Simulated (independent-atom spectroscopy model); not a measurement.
**Microprobe k-ratios of MnAl₆**

Material: MnAl₆, density 3.451 g/cm³ (from a DFT-relaxed cell). k-ratios are calculated against notional pure-element standards by Monte Carlo with 8000 tracks; absorption is included, secondary fluorescence is not, and H to Be give no line.

Input settings:

```yaml
task: "epma"
elements: ["Mn", "Al"]
counts: [1, 6]
density: 3.451   # g/cm^3
beam_energy: 20.0   # keV
take_off_angle: 40   # deg
```

Beam 20 keV at normal incidence, take-off angle 40°.

| line | mass share (%) | k-ratio | k / mass fraction | escaping fraction | mean depth (nm) |
| --- | --- | --- | --- | --- | --- |
| Mn Kα | 25.3 | 0.230 | 0.91 | 0.96 | 740 |
| Al Kα | 74.7 | 0.577 | 0.77 | 0.62 | 920 |

Run: 1.0 s of CPU time on 1 thread of Intel(R) Xeon(R) Processor @ 2.60GHz (shared host), peak memory 0.87 GiB. The time includes the standards where they had not yet been cached.
